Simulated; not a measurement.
GeSe (Pnma) was relaxed and computed twice (plane waves, PAW), once with LDA and once with PBE+D3(BJ).

|  | run 1 | run 2 |
|---|---|---|
| cell | a = 10.628 Å, b = 3.832 Å, c = 4.202 Å, α = 90.00°, β = 90.00°, γ = 90.00° | a = 10.9718 Å, b = 3.8799 Å, c = 4.4218 Å, α = β = γ = 90.00° |
| gap (eV) | 0.26 | 0.71 |
| ΔH_f (eV/atom) | -0.22 | -0.28 |
| electron conductivity mass (mₑ) | 0.17 | 0.22 |

Problem. Which run used which functional?

Solution. Run 1 is LDA, run 2 is PBE+D3(BJ).

Weakly bound layers, chains or molecules computed without a dispersion correction, so cells and soft constants are ill determined: GeSe, Pnma (Ge on 4c, Se on 4c) with LDA. All cells were relaxed under the symmetry of their starts (and spin orders); stability against distortions was not tested throughout. Scalar-relativistic: spin–orbit coupling is off unless named, which matters more the heavier the elements.

Potentials: the earlier of the program's two PAW sets. The files were generated under PBE; for other functionals the program regenerates the frozen cores, and for LDA and PBEsol the local potential too.

The program is a plane-wave DFT code.

Formation energies count from the lowest solids of the elements computed at the same level, not from gases.
